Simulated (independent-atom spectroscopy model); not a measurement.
Simulated for a thin foil from relativistic binary-encounter-Bethe cross sections with tabulated yields, Coster-Kronig feeding and branching; no absorption or detector response. Only a fixed set of main lines is modelled (Kα, Kβ; from Sc Lℓ, Lη, Lα, Lβ1-4,6,15, Lγ1-3; from Gd Mα and Mβ, which are rough), and Siegbahn partners within 80 eV are merged at their weighted mean. Lines under 0.5 % are left out. Conditions: 60 keV beam, spectrum up to 10 keV.

Problem. Every element of the compound shows at least one peak. Which elements are present, and in what ratio?

```tsv
energy (keV)	relative intensity
1.120	3.1
1.155	1.2
1.282	66.2
1.317	27.9
1.384	3.9
1.582	2.7
1.649	1.0
1.806	68.3
1.872	29.2
1.943	4.0
2.050	100.0
2.127	46.4
2.196	0.51
8.266	2.3
9.362	4.7
9.443	41.6
```

In this model the signal per atom, relative to the largest, is 0.662 for the peak at 1.282, 0.683 for the peak at 1.806, 1.00 for the peak at 2.050.

Solution. SrAsPt. Assignments: 1.120 As Lℓ, 1.155 As Lη, 1.282 As Lα1,2, 1.317 As Lβ1, 1.384 As Lβ3,4, 1.582 Sr Lℓ, 1.649 Sr Lη, 1.806 Sr Lα1,2, 1.872 Sr Lβ1, 1.943 Sr Lβ3,4, 2.050 Pt Mα1,2, 2.127 Pt Mβ, 2.196 Sr Lγ2,3, 8.266 Pt Lℓ, 9.362 Pt Lα2, 9.443 Pt Lα1. Intensity over signal per atom gives As 66.2/0.662 ≈ 100, Sr 68.3/0.683 ≈ 100, Pt 100.0/1.00 ≈ 100, in the ratio 1 : 1 : 1.
